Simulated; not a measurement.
A starting guess for AlIr:

```
CELL_PARAMETERS angstrom
      1.53636    -4.67160     0.00000
      1.53636     4.67160     0.00000
      0.00000     0.00000     3.85594
ATOMIC_POSITIONS crystal
  Al 0.63900 0.36100 0.25000
  Ir 0.91800 0.08200 0.25000
  Al 0.36100 0.63900 0.75000
  Ir 0.08200 0.91800 0.75000
```

Q: What pressure and largest force component does r²SCAN (plane waves, PAW) find here?

A: 24.9 GPa and 3.55 eV/Å.

Q: Cell and atoms are relaxed under the start's symmetry. What changes?

A: The volume grows by 1.0 % and the energy changes by -383 meV/atom; space group Cmcm. Structure at the end of this first relaxation, on an 11×11×9 k-mesh:
```
CELL_PARAMETERS angstrom
      1.41434    -4.77535     0.00000
      1.41434     4.77535     0.00000
      0.00000     0.00000     4.13717
ATOMIC_POSITIONS crystal
  Al 0.58574 0.41426 0.25000
  Ir 0.84870 0.15130 0.25000
  Al 0.41426 0.58574 0.75000
  Ir 0.15130 0.84870 0.75000
```

The start of the workflow was typed in or built on a structure type; neither database checked (COD, Materials Project) lists it. Whether it is the stable phase at ambient conditions was not checked. The cell was relaxed with r²SCAN under the symmetry of its start; its stability against distortions is not shown here. No spin polarisation was allowed. Spin–orbit coupling is left out wherever it is not named.

Potentials: the later of the program's two PAW sets.
